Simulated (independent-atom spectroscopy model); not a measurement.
## X-ray reflectivity of WS₂ / In₂O₃ / Rh / Al₂O₃

Simulated: specular X-ray reflectivity by Parratt recursion with Névot-Croce roughness and Henke factors; no beam divergence or background; θ is the grazing angle of incidence, not 2θ. Photon energy 8047.8 eV; layers from the top.

```tsv
layer	density (g/cm³)	thickness (nm)	roughness of its top (nm)
WS₂	7.49	7.48	0.58
In₂O₃	6.65	45.8	0.92
Rh	11.2	39.7	0.68
Al₂O₃	3.95	substrate	0.69
```

```csv
θ (°),log₁₀ R
0.06,-0.01
0.07,-0.01
0.08,-0.01
0.09,-0.02
0.1,-0.02
0.11,-0.02
0.12,-0.02
0.13,-0.02
0.14,-0.03
0.15,-0.03
0.16,-0.03
0.17,-0.03
0.18,-0.04
0.19,-0.04
0.2,-0.04
0.21,-0.04
0.22,-0.05
0.23,-0.05
0.24,-0.05
0.25,-0.06
0.26,-0.06
0.27,-0.07
0.28,-0.08
0.29,-0.08
0.3,-0.09
0.31,-0.11
0.32,-0.13
0.33,-0.15
0.34,-0.20
0.35,-0.28
0.36,-0.39
0.37,-0.49
0.38,-0.71
0.39,-0.67
0.4,-0.66
0.41,-0.99
0.42,-1.30
0.43,-0.83
0.44,-0.79
0.45,-1.16
```

The reflectivity stays below one half from 0.36° on. Away from its ends the grid shows 2 minima deeper than 0.02 in log₁₀ R, and log₁₀ R is -1.2 at 0.45°.
